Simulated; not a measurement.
BeCl2:
Space group Ibam (No. 72); a = 5.031 Å, b = 9.400 Å, c = 5.127 Å, α = β = γ = 90.00°

```tsv
atom	site	symmetry	x	y	z
Be	4a	222	0.0000	0.0000	0.2500
Cl	8j	..m	0.2166	0.1160	0.0000
```
(The calculation used a cell of 6 atoms; values per cell refer to that cell.)

This is the LDA-relaxed structure.

**Question.** All from LDA in a plane-wave PAW code, unless another level is named. Estimate the hole effective mass.

**Answer.** 1.5, 2.6, 6.9 mₑ (principal values).

**Question.** What about the electron effective mass?

**Answer.** 0.53, 0.58, 0.66 mₑ (principal values).

**Question.** What about the smallest direct gap on the standard path?

**Answer.** 6.15 eV.

**Question.** What about the formation energy from the elements (no fitted shifts)?

**Answer.** -1.41 eV/atom.

**Question.** What about the weight of the valence-edge state by species (Voronoi cells)?

**Answer.** Cl 97 %, Be 3 %.

The first step of the workflow began from a Materials Project structure, measured or hypothetical; the Crystallography Open Database files this formula in space group No. 72, but the cells were not matched. Its standing as an ambient phase is unchecked. The LDA relaxation kept the symmetry of its start; whether a distortion lowers the energy is not shown. A crystal of weakly bound chains computed without a dispersion correction: the cell and the soft elastic constants depend strongly on that. The references are the lowest solids computed at this level, not always the standard phases (solids in place of the gases).

Potentials: the later of the program's two PAW sets.
